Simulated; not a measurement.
CeTaN₃:
```cif
data_CeN3Ta
_chemical_formula_sum 'Ce1 Ta1 N3'
_space_group_name_H-M_alt 'P 1'
_space_group_IT_number 1
_cell_length_a 4.01603
_cell_length_b 4.01603
_cell_length_c 4.01603
_cell_angle_alpha 90.000
_cell_angle_beta 90.000
_cell_angle_gamma 90.000
loop_
_space_group_symop_operation_xyz
  'x, y, z'
loop_
_atom_site_label
_atom_site_type_symbol
_atom_site_fract_x
_atom_site_fract_y
_atom_site_fract_z
_atom_site_occupancy
Ce1 Ce 0.00000 0.00000 0.00000 1
Ta1 Ta 0.50000 0.50000 0.50000 1
N1 N 0.50000 0.50000 0.00000 1
N2 N 0.50000 0.00000 0.50000 1
N3 N 0.00000 0.50000 0.50000 1
```

Relaxed with the unnamed program at the PBEsol level (PAW). Indices refer to the conventional cell of Pm-3m, a = b = c = 4.016 Å, α = β = γ = 90.00°.

Problem. Simulate the powder diffraction pattern (Cu Kα, λ = 1.54184 Å; lines above 1 %) up to 2θ = 90°.

Solution. Simulated powder pattern, Cu Kα, λ = 1.54184 Å (kinematic, ideal powder, no thermal factors, no anomalous dispersion; the 30 strongest lines at most, above 1 %, up to 2θ = 90°):

| 2θ (°) | d (Å) | I/Imax (%) | hkl |
|---|---|---|---|
| 22.13 | 4.016 | 4.3 | (100) |
| 31.50 | 2.840 | 100 | (110) |
| 45.15 | 2.008 | 26 | (200) |
| 50.84 | 1.796 | 2.1 | (210) |
| 56.10 | 1.640 | 41 | (211) |
| 65.77 | 1.420 | 16 | (220) |
| 74.75 | 1.270 | 18 | (310) |
| 83.36 | 1.159 | 5.7 | (222) |

The start of the workflow was typed in or built on a structure type; neither database checked (COD, Materials Project) lists it. Its standing as an ambient phase is unchecked. The cell was relaxed with PBEsol under the symmetry of its start. At this level the phase is dynamically unstable (imaginary phonons). The workflow began spin-polarised and lost its moments. The 4f shell is in the valence. No Hubbard U is applied. Spin–orbit coupling is left out wherever it is not named.

Potentials: the earlier of the program's two PAW sets. The files were generated under PBE; for other functionals the program regenerates the frozen cores, and for LDA and PBEsol the local potential too.
